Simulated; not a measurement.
Data:

SiB2Mo5:
```cif
data_B4Mo10Si2
_chemical_formula_sum 'Si2 B4 Mo10'
_space_group_name_H-M_alt 'P 1'
_space_group_IT_number 1
_cell_length_a 6.95251
_cell_length_b 6.95251
_cell_length_c 6.95251
_cell_angle_alpha 128.888
_cell_angle_beta 128.888
_cell_angle_gamma 75.191
loop_
_space_group_symop_operation_xyz
  'x, y, z'
loop_
_atom_site_label
_atom_site_type_symbol
_atom_site_fract_x
_atom_site_fract_y
_atom_site_fract_z
_atom_site_occupancy
Si1 Si 0.75000 0.75000 0.00000 1
Si2 Si 0.25000 0.25000 0.00000 1
B1 B 0.37825 0.87825 0.25651 1
B2 B 0.62175 0.12175 0.74349 1
B3 B 0.87825 0.62175 0.50000 1
B4 B 0.12175 0.37825 0.50000 1
Mo1 Mo 0.00000 0.00000 0.00000 1
Mo2 Mo 0.50000 0.50000 0.00000 1
Mo3 Mo 0.80338 0.97538 0.50000 1
Mo4 Mo 0.19662 0.02462 0.50000 1
Mo5 Mo 0.97538 0.47538 0.17200 1
Mo6 Mo 0.02462 0.52462 0.82800 1
Mo7 Mo 0.47538 0.30338 0.50000 1
Mo8 Mo 0.52462 0.69662 0.50000 1
Mo9 Mo 0.30338 0.80338 0.82800 1
Mo10 Mo 0.69662 0.19662 0.17200 1
```

This is the PBEsol-relaxed structure.

Question: All from plane-wave PAW PBEsol, unless another level is named. Predict the electronic character.

Answer: metallic (no gap).

Question: Next, the formation energy from the elements (no fitted shifts)?

Answer: -44 kJ/mol-atom.

Question: Predict the density of states at the Fermi level.

Answer: 0.60 states/eV per atom (mean over ±0.08 eV).

Question: And the gap with spin–orbit coupling?

Answer: none (metallic).

Space group I4/mcm. The first step of the workflow began from a Materials Project structure, measured or hypothetical; the Crystallography Open Database files this formula in space group No. 140, but the cells were not matched. Its standing as an ambient phase is unchecked. Symmetry was held in the PBEsol relaxation; whether a distortion lowers the energy is not shown. No spin polarisation was allowed. The references are the lowest solids computed at this level, not always the standard phases. Scalar-relativistic: spin–orbit coupling is off unless named, which matters more the heavier the elements.

Potentials: the later of the program's two PAW sets.
